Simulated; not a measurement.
Values for one crystal, relaxed and computed with plane-wave PAW r²SCAN; other levels are named.

- Volume per atom: 14.13 Å³
- Electronic character: metallic (no gap)
- Density of states at the Fermi level: 1.3 states/eV per atom (mean over ±0.08 eV)
- Pressure derivative B′: 4.5
- Bulk modulus (Birch–Murnaghan fit): 2500 kbar
- Formation energy from the elements (no fitted shifts): 1.04 eV/atom

Pick the material that matches.
A. HfCo, CsCl type
B. TiW, Cmmm (Ti on 2a, W on 2c)
C. CoW, rock salt
D. YCo2, cubic Laves (MgCu2 type)

C, CoW, rock salt

Space group Fm-3m (rock salt). The start of the workflow was typed in or built on a structure type; neither database checked (COD, Materials Project) lists it. Its standing as an ambient phase is unchecked. The r²SCAN relaxation kept the symmetry of its start; whether a distortion lowers the energy is not shown. The final state is ferromagnetic, the only order run, not a proven ground state. Its formation energy is positive at this level, so the cell may be metastable or incomplete. Other orbital occupations within this spin state were not tried. The references are the lowest solids computed at this level, not always the standard phases. Scalar-relativistic: spin–orbit coupling is off unless named, which matters more the heavier the elements.

Potentials: the later of the program's two PAW sets.
